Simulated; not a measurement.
## Be₂Si under strains and displacements

The calculation used DFT PBEsol, scalar-relativistic, plane waves, PAW.

Plane waves to 420 eV, a k mesh through Γ of 14×14×14 on the computed 3-atom cell and Gaussian smearing (0.10 eV); no spin polarisation.

Reference cell:

```
Be Si
1.0
     0.00000    2.64000    2.64000
     2.64000    0.00000    2.64000
     2.64000    2.64000    0.00000
Be Si
2 1
Direct
  0.75000 0.75000 0.75000
  0.25000 0.25000 0.25000
  0.00000 0.00000 0.00000
```

Each variant moves atoms of this cell by the vectors given, if any (Å), and then applies a symmetric strain (tensor components, Cartesian axes). The reference cell isn't relaxed at this level. Energies are per atom at zero smearing, counted from the lowest variant. Pressure is positive in compression.

1. strain (xx yy zz yz xz xy, %) -1.89 -1.89 -1.89 0.00 0.00 0.00
2. strain (xx yy zz yz xz xy, %) 3.02 3.02 3.02 0.00 0.00 0.00
3. strain (xx yy zz yz xz xy, %) 0.27 0.27 0.27 0.00 0.00 0.00

```
variant  ΔE (meV/atom) P (GPa) space group
      1            7.0     5.06        Fm-3m
      2           35.2    -8.50        Fm-3m
      3            0.0    -1.87        Fm-3m
```

Timing: 3 timed runs behind this (PBEsol single point; inputs of 3 atoms) took 2.4 to 3.2 s of wall time each, on one thread (processor not recorded). Launch command: `dft run input.yaml --threads 1 --pin off --max-ram 1331MiB --backend cpu --events-out ev --progress --plain --runs-dir out`. The program was a development build.
